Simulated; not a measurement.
Unnamed-code input:

Unnamed-code input:
```yaml
crystal:
  lattice:
    - [3.9520024688, 0.0, 0.0]
    - [0.0, 3.9520024688, 0.0]
    - [0.0, 0.0, 3.9520024688]
  atoms:
    - { symbol: K, position: [0.0, 0.0, 0.0] }
    - { symbol: Ta, position: [0.5, 0.5, 0.5] }
    - { symbol: O, position: [0.0, 0.5, 0.5] }
    - { symbol: O, position: [0.5, 0.5, 0.0] }
    - { symbol: O, position: [0.5, 0.0, 0.5] }
kpoints:
  mp_grid: { grid: [7, 7, 7] }
basis: { xc_grid: 2 }
hamiltonian:
  xc: lda
  pseudopotentials: { kind: paw }
scf:
  occupations: { method: gaussian, width: 0.01 }
relax:
  f_tol: 0.002
  max_steps: 60
  cell: { stress_tol: 0.015 }
output: { eigenvalues: true }
```

Output (shortened):

```
Relaxation: its limit of steps is 60 (relax.max_steps)
Pseudopotentials: kind: paw
Pseudopotential: K, paw, valence charge 9
Pseudopotential: Ta, paw, valence charge 13
Pseudopotential: O, paw, valence charge 6
Functional definition: SPW92
Crystal: 5 atoms, lattice volume = 61.724 Å³
Basis set: ecut = 420 eV, 1213 PW (Γ), exchange–correlation on 54×54×54 points (8 copies of the dense FFT grid, shifted against one another)
Bands: 25, of which v1, the nominal top of the filled ones, is band 20 counted from 1 (19 counted from 0)
Symmetry: 48 space group operations
Space group: Pm-3m (ITA 221), of the structure as read, at distance tolerance 4.0e-5 Å
k-points: 20 of 343
PAW frozen core: K, regenerated for the run's functional, and the local potential with it
PAW frozen core: Ta, regenerated for the run's functional, and the local potential with it
PAW frozen core: O, regenerated for the run's functional, and the local potential with it
Initial wavefunctions: pseudopotential atomic-orbital guess
Eigensolver: davidson
Functional: x = slater, c = lda
SCF iter   1: F=—  HF=-12851.078345 eV  |F-HF|=—  |Δ(HF+E_count)|=         —  Δρ=1.99e-2  dr2=2.28e-1  ethr=1.77e-3  ⟨swp⟩=6.5  Hψ=2511  notcnv=0
all-band conjugate gradients solve this SCF's bands
preconditioner: auto → Resta (q_TF=auto, 2.538 Å⁻¹)
SCF iter   2: F=—  HF=-12851.028365 eV  |F-HF|=—  |Δ(HF+E_count)|=   5.00e-2  Δρ=6.67e-3  dr2=1.36e-2  ethr=5.70e-4  ⟨swp⟩=2.1  Hψ=921  notcnv=0  defer=20
SCF iter   3: F=—  HF=-12851.024793 eV  |F-HF|=—  |Δ(HF+E_count)|=   3.57e-3  Δρ=2.56e-3  dr2=2.18e-3  ethr=3.40e-5  ⟨swp⟩=2.0  Hψ=855  notcnv=0  defer=20
SCF iter   4: F=—  HF=-12851.024187 eV  |F-HF|=—  |Δ(HF+E_count)|=   6.06e-4  Δρ=3.47e-4  dr2=5.13e-5  ethr=5.46e-6  ⟨swp⟩=2.0  Hψ=799  notcnv=0  defer=20
SCF iter   5: F=—  HF=-12851.024193 eV  |F-HF|=—  |Δ(HF+E_count)|=   6.51e-6  Δρ=4.90e-5  dr2=2.00e-6  ethr=1.28e-7  ⟨swp⟩=1.9  Hψ=514  notcnv=0  defer=20
SCF iter   6: F=—  HF=-12851.024194 eV  |F-HF|=—  |Δ(HF+E_count)|=   3.48e-7  Δρ=1.33e-5  dr2=1.46e-7  ethr=4.99e-9  ⟨swp⟩=2.5  Hψ=746  notcnv=0  defer=20
SCF iter   7: F=-12851.024194 eV  HF=-12851.024194 eV  |F-HF|=3.55e-10  |Δ(HF+E_count)|=   2.00e-9  Δρ=2.22e-6  dr2=2.83e-9  ethr=2.50e-10  ⟨swp⟩=8.8  Hψ=1993  notcnv=0
SCF 1 converged in 7 iterations: F = -12851.024194 eV  dr2 = 2.83e-9
relax step   1: F+E_penalty+E_count = -12851.02419366 eV  Δ(F+E_penalty+E_count) = +0.000e0 eV  max|allowed force component| = 0.0 eV/Å  Δτ_max = 0.0000 Å  P = -0.010 GPa  Ω = 61.724 Å³  (7 SCF iters, dr2 threshold 1.00e-7 eV, accepted)
Crystal: 5 atoms, lattice volume = 61.724 Å³
Initial density: handed on by an earlier stage of this run
Initial wavefunctions: pseudopotential atomic-orbital guess (no wavefunctions were taken with the density)
iter 1 solved again at ethr=9.94e-9 eV; its pass at ethr=3.10e-3 eV (dr2=3.98e-6 eV) is discarded
SCF iter   1: F=—  HF=-12851.024194 eV  |F-HF|=—  |Δ(HF+E_count)|=         —  Δρ=2.24e-6  dr2=2.85e-9  ethr=9.94e-9  ⟨swp⟩=3.9  Hψ=4066  notcnv=0
preconditioner: auto → Resta (q_TF=auto, 2.538 Å⁻¹)
SCF iter   2: F=—  HF=-12851.024194 eV  |F-HF|=—  |Δ(HF+E_count)|=   2.35e-9  Δρ=1.43e-6  dr2=1.30e-9  ethr=7.12e-12  ⟨swp⟩=2.9  Hψ=761  notcnv=0
SCF iter   3: F=—  HF=-12851.024194 eV  |F-HF|=—  |Δ(HF+E_count)|=  1.91e-10  Δρ=1.19e-6  dr2=8.08e-10  ethr=3.25e-12  ⟨swp⟩=2.0  Hψ=775  notcnv=0
SCF iter   4: F=—  HF=-12851.024194 eV  |F-HF|=—  |Δ(HF+E_count)|=  1.91e-10  Δρ=2.03e-7  dr2=1.64e-11  ethr=2.02e-12  ⟨swp⟩=2.0  Hψ=677  notcnv=0
SCF iter   5: F=-12851.024194 eV  HF=-12851.024194 eV  |F-HF|=1.27e-11  |Δ(HF+E_count)|=  1.82e-12  Δρ=9.11e-8  dr2=2.48e-12  ethr=1.00e-12  ⟨swp⟩=5.2  Hψ=2050  notcnv=0
SCF 2 converged in 5 iterations: F = -12851.024194 eV  dr2 = 2.48e-12
relax step   2: F+E_penalty+E_count = -12851.02419366 eV  Δ(F+E_penalty+E_count) = -4.238e-10 eV  max|allowed force component| = 0.0 eV/Å  Δτ_max = 0.0000 Å  P = -0.010 GPa  Ω = 61.724 Å³  stress off target by 1.03e-2 GPa  SCF on the basis re-selected at this cell (its energy is not comparable with the rows above)  (5 SCF iters)
basis re-selected at this cell: Δ(F+E_penalty+E_count) = -4.238e-10 eV, ΔP =  0.000 GPa vs the last step
the relaxation is at rest under the 48 symmetry operations that the run kept from its start: a minimum is not shown …
SCF converged after 5 iterations
Stability not checked (too_few_readings)
Free energy (F): -12851.024194 eV
Harris-Foulkes:  -12851.024194 eV  (|F-HF|=1.27e-11)
Internal energy: -12851.024194 eV  (E = F + TS)
E sigma→0 (E₀):  -12851.024194 eV
Fermi energy:    9.812788 eV
--- Per-component energies (eV) ---
  E_band       = -248.582748
  E_kinetic    = 1143.945224
  E_local      = -2194.174227  (includes V_loc(G=0)·N_el)
  E_nonlocal   = 185.309715
  E_hartree    = 762.319694
  E_xc         = -568.277846
  E_vxc        = -648.540289  (∫ρ·V_xc dr)
  E_paw        = -9333.711182  (= ΣΔE_a)
  E_vpaw       = -259.770042  (= ΣTr[D̂ρ^β])
  E_aug_tail   = 0.007475  (compensation charges beyond the density's cutoff)
  E_ewald      = -2847.250215
  E_core_change = 0.807167  (= ΣΔE_core)
  E_smearing   =  0.000000  (= −TS)
  E_closure    =  0.000000  (closes the sum)
  Σ components = -12851.024194   (vs F -12851.024194, Δ=0.00e0)
  [band-id]    e_kinetic+e_local+e_nonlocal+2·e_hartree+e_vxc+e_vpaw+e_augmentation_tail = -248.582755   (vs E_band -248.582748, Δ=-7.20e-6)
--- Forces (eV/Å), atoms counted from 1 ---
  atom   1  K      0.00000000     0.00000000     0.00000000
  atom   2  Ta     0.00000000     0.00000000     0.00000000
  atom   3  O      0.00000000     0.00000000     0.00000000
  atom   4  O      0.00000000     0.00000000     0.00000000
  atom   5  O      0.00000000     0.00000000     0.00000000
  max |Σ_I F_I| component: 0.0 eV/Å
--- Stress (GPa, compression-positive) ---
       -0.010255       0.000000       0.000000
        0.000000      -0.010255       0.000000
        0.000000       0.000000      -0.010255
  P = ⅓ Tr σ = -0.0103 GPa (-0.103 kbar)
  The stress holds the Pulay correction. Without it, at fixed plane waves, as pw.x and ABINIT print it: P = -0.7828 GPa
  The stress includes an estimate of the error left by incomplete SCF convergence (largest component  0.0000 GPa; it does not cover the PAW one-centre terms).
--- Band table (eV; the first three rows and the last of 20) ---
  k-point 0: bands = ["-58.4710", "-25.0535", "-25.0535", "-25.0535", "-18.1076", "-8.5718", "-7.8342", "-7.8342", "-1.8774", "-1.8774", "-1.8774", "6.3723", "6.3723", "6.3723", "7.6682", "7.6682", "7.6682", "8.1801", "8.1801", "8.1801", "10.9081", "10.9081", "10.9081", "15.3754", "15.9134"]
  k-point 1: bands = ["-58.4709", "-25.0727", "-25.0527", "-25.0527", "-18.1008", "-8.5155", "-7.8290", "-7.7106", "-1.8689", "-1.8689", "-1.8432", "5.8734", "6.3378", "6.3378", "7.3480", "7.3480", "7.5640", "7.5993", "8.0783", "8.0783", "10.9402", "11.5593", "11.5593", "15.7372", "15.9285"]
  k-point 2: bands = ["-58.4708", "-25.1152", "-25.0508", "-25.0508", "-18.0856", "-8.4743", "-7.8173", "-7.3022", "-1.8500", "-1.8500", "-1.7657", "4.5178", "6.2472", "6.2472", "6.7847", "6.7847", "6.9201", "7.3450", "7.9916", "7.9916", "11.0145", "12.8092", "12.8092", "15.9479", "16.5371"]
  k-point 19: bands = ["-58.4698", "-25.1387", "-25.1385", "-25.1385", "-18.0376", "-6.9059", "-6.8386", "-6.8386", "-2.1647", "-2.1647", "-2.1114", "3.3562", "3.4293", "3.4293", "4.7298", "4.8268", "4.8268", "8.6615", "8.6615", "8.7175", "15.1659", "15.2364", "15.2364", "17.8378", "17.8378"]
  band table: 25 of 25 bands, residual norms ≤ 1.0e-3 eV
--- Relaxed structure (1 steps of the walk, 1 accepted, 1 SCFs on fresh bases) ---
  F+E_penalty+E_count = -12851.02419366 eV   max|allowed force component| = 0.0 eV/Å   (the final SCF, on the basis selected at the relaxed cell)
to start a new deck from the relaxed geometry:
  cell:  # Å, volume = 61.7237 Å³
    - [3.9520024688, 0.0, 0.0]
    - [0.0, 3.9520024688, 0.0]
    - [0.0, 0.0, 3.9520024688]
  atoms:
    - { symbol: K, position: [0.0, 0.0, 0.0] }
    - { symbol: Ta, position: [0.5, 0.5, 0.5] }
    - { symbol: O, position: [0.0, 0.5, 0.5] }
    - { symbol: O, position: [0.5, 0.5, 0.0] }
    - { symbol: O, position: [0.5, 0.0, 0.5] }
```

Cost: very roughly 6 core-seconds on shared cores.

Symmetry was held in the LDA relaxation. The run is not spin-polarised. Scalar-relativistic: spin–orbit coupling is off unless named, which matters more the heavier the elements.

Potentials: the later of the program's two PAW sets.

The unnamed code is a plane-wave DFT program.
